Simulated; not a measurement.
# Fe₃Co: a bulk modulus from differences

It was reached by relaxing an invented guess, and it needn't be the stable form of this composition.

Computed with an electronic-structure code, DFT PBE, scalar-relativistic, plane waves, PAW. Cutoff 420 eV, Γ-centred 14×14×14 mesh (4-atom cell), Gaussian smearing of 0.10 eV, collinear spin.

```
Fe Co
1.0
     0.00000    2.84767    2.84767
     2.84767    0.00000    2.84767
     2.84767    2.84767    0.00000
Fe Co
3 1
Direct
  0.50000 0.50000 0.50000
  0.25000 0.25000 0.25000
  0.75000 0.75000 0.75000
  0.00000 0.00000 0.00000
```

The cell was set to several volumes, with shape and atoms relaxed at each where symmetry leaves them free. Pressure is positive in compression, and energies count from the lowest row. No row has a gap on its mesh.

```
row  V (Å³/atom)  P (GPa)  ΔE (meV/atom)  largest moment (μB)
  1       10.161    32.07          122.3                 2.46
  2       10.507    21.79           64.2                 2.51
  3       10.853        ?              ?                    ?
  4       11.200     6.01            6.6                 2.60
  5       11.546     0.00            0.0                 2.65
  6       11.893    -5.26            5.6                 2.68
  7       12.239    -9.77           21.9                 2.71
  8       12.701   -14.70           57.5                 2.75
```

Question: Find B = −V·ΔP/ΔV from rows 4 and 6 and from rows 1 and 2, and from the two its slope B′ and its value B0 at zero pressure.

Answer: Rows 4 and 6 give −(11.200 + 11.893)/2 × (-5.26 − (6.01))/(11.893 − 11.200) = 187.8 GPa at a mean pressure of 0.38 GPa. Rows 1 and 2 give −(10.161 + 10.507)/2 × (21.79 − (32.07))/(10.507 − 10.161) = 307.0 GPa at a mean pressure of 26.93 GPa. So B′ = (307.0 − 187.8)/(26.93 − (0.38)) = 4.49 and B0 = 187.8 − 4.49 × (0.38) = 186.1 GPa. A third-order Birch–Murnaghan fit to all the energies gives B0 = 188.4 GPa and B′ = 4.4.

Question: Estimate the pressure and energy of row 3.

Answer: From row 5, V0 = 11.546 × (1 + (0.00)/186.1) = 11.546 Å³/atom. Murnaghan's form P = (B0/B′)·[(V0/V)^B′ − 1] gives (186.1/4.49) × [(11.546/10.853)^4.49 − 1] = 13.28 GPa; the computed pressure is 13.06 GPa, so the estimate is off by +0.22 GPa. The work of compression from row 4, with the mean of the two pressures, gives ΔE = 6.6 + (13.28 + 6.01)/2 × (11.200 − 10.853)/160.2 × 1000 = 27.5 meV/atom (1 eV/Å³ = 160.2 GPa); the computed value is 26.9 meV/atom. Its largest moment is 2.56 μB.

The magnetic state reached may not be the lowest. All volumes keep the k mesh of the relaxed cell. A structure relaxed within its symmetry needn't be a true minimum.

Wall times with 4 atoms in the input, where recorded: PBE single point (7 runs), 21 to 26 s each; PBE cell relaxation, 69 s. They ran on 4 threads of AMD EPYC (Zen 3). Launch command: `dft run input.yaml --threads 4 --pin off --max-ram 8192MiB --backend cpu --events-out ev --progress --plain --runs-dir out`. This isn't a like-for-like benchmark. The hosts were shared, and the program was a development build.
